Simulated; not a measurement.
HgI2:
```
HgI2
1.0
    4.34247     0.00000     0.00000
    0.00000     4.34247     0.00000
    0.00000     0.00000    11.83620
Hg I
2 4
Direct
  0.00000   0.00000   0.50000
  0.50000   0.50000   0.00000
  0.50000   0.00000   0.14651
  0.50000   0.00000   0.64651
  0.00000   0.50000   0.35349
  0.00000   0.50000   0.85349
```

Relaxed with LDA. Special points in fractions of this cell's reciprocal vectors: Γ (0.000, 0.000, 0.000); X (0.000, 0.500, 0.000); M (0.500, 0.500, 0.000); Z (0.000, 0.000, 0.500); R (0.000, 0.500, 0.500); A (0.500, 0.500, 0.500).

Question: List the band energies nearest the valence-band maximum at these points for LDA in a plane-wave PAW code.

Answer: In eV from the valence-band maximum; about four levels below and three above (degenerate sets whole), none deeper than 8.9 eV; points with the same levels are listed once.

| k | below | above |
|---|---|---|
| Γ | -0.96 -0.96 -0.60 0.00 0.00 | 0.90 2.42 3.72 |
| X | -0.72 -0.72 -0.61 -0.61 | 1.89 1.89 5.31 5.31 |
| M | -1.83 -1.83 -1.44 -1.44 | 2.37 2.37 3.62 3.62 |
| Z | -0.44 -0.44 -0.25 -0.25 | 1.72 1.72 3.86 3.86 |
| R | -1.06 -1.06 -0.61 -0.61 | 2.05 2.05 4.87 4.87 |
| A | -1.84 -1.84 -1.56 -1.56 | 2.46 2.46 4.39 4.39 4.39 4.39 |

Space group P4_2/nmc. The first step of the workflow began from a Materials Project structure, measured or hypothetical; the Crystallography Open Database files this formula in space group No. 137, but the cells were not matched. Whether it is the stable phase at ambient conditions was not checked. Symmetry was held in the LDA relaxation; of distortions, only those at the zone centre were tested. A crystal of weakly bound layers computed without a dispersion correction: the cell and the soft elastic constants depend strongly on that. Scalar-relativistic: spin–orbit coupling is off unless named, which matters more the heavier the elements.

Potentials: the later of the program's two PAW sets.
